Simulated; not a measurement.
Molecular dynamics on a 1×1×1 supercell (4 atoms) of RbScS2 (R-3m), relaxed with r2SCAN. Forces come from r2SCAN in a PAW code: a Nosé-Hoover thermostat at fixed volume, 800 K, steps of 2 fs. Computed, non-magnetic; the trajectory is short and the cell small, so nothing here is a converged average.

```yaml
crystal:
  lattice:
    - [1.9254751242, 1.1116735813, 7.5841335498]
    - [-1.9254751242, 1.1116735813, 7.5841335498]
    - [0.0, -2.2233471626, 7.5841335498]
  atoms:
    - { symbol: Rb, position: [0.0, 0.0, 0.0] }
    - { symbol: Sc, position: [0.5, 0.5, 0.5] }
    - { symbol: S, position: [0.2277767431, 0.2277767431, 0.2277767431] }
    - { symbol: S, position: [0.7722232569, 0.7722232569, 0.7722232569] }
kpoints:
  mp_grid: { grid: [4, 4, 4] }
hamiltonian:
  xc: r2scan
scf:
  occupations: { method: fermi_dirac, width: 0.069 }
md:
  ensemble: nvt_nose_hoover
  temperature: 800
  timestep: 2.0
  n_steps: 40
  initial_velocities: maxwell_boltzmann
  seed: 9004
```

Command: `dft run input.yaml --threads 4 --pin off --max-ram 3686MiB --backend cpu --events-out ev --progress --plain --runs-dir out`.

Q: What wall time did it need on 4 threads of Arm Neoverse N1, with other jobs on the host, load about 0.9 per core, and what peak of host memory did it reach?

A: About 3.4 min, with a peak of 0.66 GiB.

```
step  t (fs)  T (K)  free energy F from step 0 (meV/atom)  kinetic energy (meV/atom)  largest force (eV/Å)
   0       0    800                                   0.0                       77.6                  0.00
   1       2    795                                   0.5                       77.0                  0.14
   2       4    779                                   2.0                       75.5                  0.28
   3       6    752                                   4.6                       72.9                  0.43
   4       8    715                                   8.3                       69.3                  0.59
   5      10    668                                  12.8                       64.8                  0.75
   6      12    613                                  18.2                       59.4                  0.91
   7      14    552                                  24.1                       53.5                  1.07
   8      16    487                                  30.5                       47.2                  1.22
   9      18    421                                  36.9                       40.8                  1.36
  10      20    358                                  43.2                       34.7                  1.48
  11      22    300                                  48.8                       29.1                  1.58
  12      24    251                                  53.6                       24.4                  1.65
  13      26    213                                  57.4                       20.7                  1.70
  14      28    188                                  59.9                       18.2                  1.71
  15      30    176                                  61.1                       17.1                  1.69
  16      32    177                                  61.1                       17.2                  1.64
  17      34    190                                  60.0                       18.4                  1.55
  18      36    211                                  58.0                       20.5                  1.44
  19      38    239                                  55.4                       23.2                  1.32
  20      40    271                                  52.5                       26.2                  1.18
  21      42    302                                  49.7                       29.3                  1.08
  22      44    332                                  47.0                       32.2                  1.01
  23      46    358                                  44.9                       34.7                  0.97
  24      48    378                                  43.3                       36.6                  0.95
  25      50    391                                  42.3                       37.9                  0.95
  26      52    398                                  42.1                       38.6                  0.97
  27      54    399                                  42.5                       38.6                  1.00
  28      56    394                                  43.4                       38.2                  1.04
  29      58    384                                  44.7                       37.3                  1.07
  30      60    372                                  46.4                       36.1                  1.10
  31      62    359                                  48.2                       34.8                  1.13
  32      64    346                                  49.9                       33.5                  1.15
  33      66    335                                  51.5                       32.5                  1.15
  34      68    327                                  52.8                       31.7                  1.15
  35      70    323                                  53.6                       31.3                  1.19
  36      72    325                                  53.9                       31.5                  1.22
  37      74    334                                  53.7                       32.3                  1.24
  38      76    349                                  52.8                       33.8                  1.24
  39      78    371                                  51.3                       35.9                  1.23
  40      80    399                                  49.2                       38.7                  1.21
```

The temperature starts at 800 K, is lowest at step 15 (176 K, 30 fs) and ends at 399 K. The thermostat hasn't had time to restore it. The atoms start on their lattice sites with kinetic energy alone, so much of it first passes into potential energy. 

Positions (Å) and forces (eV/Å) at step 40:
```
Rb  -0.019  -0.099  -0.048     0.071   0.333   0.418
Sc   0.069   0.061  11.457    -0.172   0.084  -0.862
S    0.058   0.072   5.280    -0.267  -0.130  -0.670
S   -0.104   0.105  17.486     0.368  -0.287   1.114
```
